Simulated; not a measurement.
Debugging a calculation of TiO

Someone meant to compute TiO with PBE, plane waves and PAW and wrote this input.

```yaml
crystal:
  lattice:
    - [2.8516080131, 0.0, 0.0]
    - [-1.4258040066, 2.469564981, 0.0]
    - [0.0, 0.0, 5.567503]
  atoms:
    - { symbol: Ti, position: [0.3513609107, 0.6974201945, 0.2623449078] }
    - { symbol: Ti, position: [0.5864356228, 0.257773511, 0.7413264089] }
    - { symbol: O, position: [-0.0080750877, 0.0243527728, -0.0198194323] }
    - { symbol: O, position: [-0.0170790925, -0.0765522673, 0.520432862] }
basis:
  ecutwfc: 420
kpoints:
  mp_grid: { grid: [12, 12, 4] }
hamiltonian:
  xc: pbe
scf:
  occupations: { method: gaussian, width: 0.1 }
output:
  forces: true
  stress: true
  eigenvalues: true
relax:
  adjacent_minimum: "off"
  f_tol: 0.005
  max_steps: 3
  cell: { stress_tol: 0.05 }
```

Command:

```bash
dft run input.yaml --threads 1 --pin off --max-ram 2560MiB --backend cpu --events-out ev --progress --plain --runs-dir out
```

The program printed (HF is the Harris–Foulkes energy, dr2 the density residual in eV):

```text
SCF iter   1: HF=-6138.375452 eV  Δρ=1.49e-2  dr2=1.23e-1
SCF iter   2: HF=-6138.368744 eV  Δρ=7.83e-3  dr2=3.76e-2
SCF iter   3: HF=-6138.366394 eV  Δρ=1.18e-3  dr2=8.12e-4
SCF iter   4: HF=-6138.366309 eV  Δρ=4.81e-4  dr2=1.09e-4
   ...
SCF 1 converged in 8 iterations: F = -6138.366299 eV  dr2 = 5.20e-8
relax step   1: F+E_penalty+E_count = -6138.36629930 eV  Δ(F+E_penalty+E_count) = +0.000e0 eV  max|allowed force component| = 1.704e0 eV/Å  Δτ_max = 0.0000 Å  P = +7.041 GPa  Ω = 39.208 Å³  (8 SCF iters, dr2 threshold 1.00e-7 eV, accepted)
Crystal: 4 atoms, lattice volume = 39.433 Å³
Basis set: ecut = 420 eV, 781 PW (Γ), exchange–correlation on 40×40×80 points (8 copies of the dense FFT grid, shifted against one another)
Initial density: handed on by an earlier stage of this run
SCF 2 converged in 9 iterations: F = -6138.712097 eV  dr2 = 1.69e-8
relax step   2: F+E_penalty+E_count = -6138.71209673 eV  Δ(F+E_penalty+E_count) = -3.458e-1 eV  max|allowed force component| = 1.027e0 eV/Å  Δτ_max = 0.0805 Å  P = +1.581 GPa  Ω = 39.433 Å³  energy of the carried Pulay correction = -8.814e-4 eV  (9 SCF iters, dr2 threshold 4.00e-7 eV, accepted)
Crystal: 4 atoms, lattice volume = 38.877 Å³
Basis set: ecut = 420 eV, 779 PW (Γ), exchange–correlation on 40×40×80 points (8 copies of the dense FFT grid, shifted against one another)
SCF iter  10: HF=-6138.909700 eV  Δρ=4.53e-6  dr2=9.61e-9
SCF iter  11: HF=-6138.909700 eV  Δρ=1.63e-6  dr2=1.05e-9
SCF iter  12: F=-6138.909700 eV  HF=-6138.909700 eV  Δρ=3.42e-7  dr2=3.30e-11
SCF 3 converged in 12 iterations: F = -6138.909700 eV  dr2 = 3.30e-11
relax step   3: F+E_penalty+E_count = -6138.90969999 eV  Δ(F+E_penalty+E_count) = -1.976e-1 eV  max|allowed force component| = 5.821e-1 eV/Å  Δτ_max = 0.0950 Å  P = +1.637 GPa  Ω = 38.877 Å³  energy of the carried Pulay correction = +1.306e-3 eV  (12 SCF iters, accepted)
Step failed. What follows is not a result of the run: it is the report of the last solve that finished, which converged after 12 SCF iterations.
Free energy (F): -6138.909700 eV
E sigma→0 (E₀):  -6138.907608 eV
Entropy (-TS):   -0.004183 eV (-1.046 meV/atom)
Fermi energy:    17.190377 eV
--- Forces (eV/Å), atoms counted from 1 ---
  atom   1  Ti     0.08532349    -0.24157098     0.58207045
  atom   2  Ti     0.33872032     0.11607403    -0.19913176
  atom   3  O     -0.11748492    -0.05018550    -0.15597614
  atom   4  O     -0.30655826     0.17568192    -0.22696258
--- Stress (GPa, compression-positive) ---
        2.624174       0.922215       0.516048
        0.922215      -2.527916       0.865832
        0.516048       0.865832       2.911922
  P = ⅓ Tr σ = 1.0027 GPa (10.027 kbar)
```

Problem. Name the fault and the cure.

Solution. The fault is a relaxation cut at too few steps. Forces or stress still stood over their tolerances at the last step allowed. The cure is more steps.

Fix:

```diff
 relax:
-  max_steps: 3
+  max_steps: 100
```

Result of the mended run: a pressure of -0.03 GPa, no gap.

The mended run took 3.4 min on 1 thread of Arm Neoverse V1 (shared host), peak memory 0.54 GiB.

This form isn't the usual stable structure of the compound.